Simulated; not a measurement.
Here is the system:

GdAg₂:
```xyz
3
Lattice="-1.8686 1.8686 4.6691 1.8686 -1.8686 4.6691 1.8686 1.8686 -4.6691" Properties=species:S:1:pos:R:3 pbc="T T T"
Ag     0.0000     0.0000     3.0531
Ag     0.0000     0.0000     6.2851
Gd     0.0000     0.0000     0.0000
```
The run is spin-polarised, in the one order tried: ferromagnetic.

This is the r²SCAN-relaxed structure.

All from r²SCAN in a plane-wave PAW code, unless another level is named. Estimate the Bader charges.

Ag -0.75, Gd +1.50 e.

Space group I4/mmm (MoSi2 or CaC2 type). The workflow started from an entry of the Crystallography Open Database (COD). Whether it is the stable phase at ambient conditions was not checked. The r²SCAN relaxation kept the symmetry of its start; its stability against distortions is not shown here. The final state is ferromagnetic, the only order run, not a proven ground state. The 4f shell is in the valence, and the state reached may lie above the lowest one. Other orbital occupations within this spin state were not tried. No Hubbard U is applied. Scalar-relativistic: spin–orbit coupling is off unless named, which matters more the heavier the elements.

Potentials: the later of the program's two PAW sets.
